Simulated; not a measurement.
MgSe:
```cif
data_Mg2Se2
_chemical_formula_sum 'Mg2 Se2'
_space_group_name_H-M_alt 'P63mc'
_space_group_IT_number 186
_space_group_name_Hall 'P 6c -2c'
_cell_length_a 4.17184
_cell_length_b 4.17184
_cell_length_c 6.71487
_cell_angle_alpha 90.000
_cell_angle_beta 90.000
_cell_angle_gamma 120.000
loop_
_atom_site_label
_atom_site_type_symbol
_atom_site_symmetry_multiplicity
_atom_site_Wyckoff_symbol
_atom_site_fract_x
_atom_site_fract_y
_atom_site_fract_z
_atom_site_occupancy
Mg1 Mg 2 b 0.66667 0.33333 0.49778 1
Se1 Se 2 b 0.33333 0.66667 0.37722 1
```

Relaxed with LDA.

Q: Decompose the optical modes at the zone centre into irreducible representations, and say which are infrared and Raman allowed.

A: Point group 6mm: Γ_opt = A1 + 2B1 + E1 + 2E2. Infrared: A1, E1. Raman: A1, E1, E2.

Q: Assign frequencies (DFPT, the unnamed program at the LDA level (PAW); without the LO–TO term).

A: E2 54, B1 163, A1 268, E2 277, E1 281, B1 296 cm⁻¹.

Subscripts of B labels follow the axes of the standard setting.

Space group P6_3mc (wurtzite). The first step of the workflow began from a Materials Project structure, measured or hypothetical; the Crystallography Open Database copy checked does not list it. COD files the formula under space group No. 225. Its standing as an ambient phase is unchecked. Symmetry was held in the LDA relaxation; whether a distortion lowers the energy is not shown.

Potentials: the earlier of the program's two PAW sets. The files were generated under PBE; for other functionals the program regenerates the frozen cores, and for LDA and PBEsol the local potential too.
